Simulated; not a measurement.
A starting guess for Cu:

```yaml
crystal:
  lattice:
    - [0.00000, 1.80746, 1.80746]
    - [1.80746, 0.00000, 1.80746]
    - [1.80746, 1.80746, 0.00000]
  atoms:
    - { symbol: Cu, position: [0.00000, 0.00000, 0.00000] }
```

Task: What pressure does plane-wave PAW LDA find here?

Result: -12.4 GPa.

Task: Cell and atoms are relaxed under the start's symmetry. What changes?

Result: The volume shrinks by 7.8 % and the energy changes by -39 meV/atom; space group Fm-3m. Structure at the end of this first relaxation, on a 16×16×16 k-mesh:
```yaml
crystal:
  lattice:
    - [0.00000, 1.75940, 1.75940]
    - [1.75940, 0.00000, 1.75940]
    - [1.75940, 1.75940, 0.00000]
  atoms:
    - { symbol: Cu, position: [0.00000, 0.00000, 0.00000] }
```

The LDA relaxation kept the symmetry of its start. No spin polarisation was allowed.

Potentials: the earlier of the program's two PAW sets. The files were generated under PBE; for other functionals the program regenerates the frozen cores, and for LDA and PBEsol the local potential too.
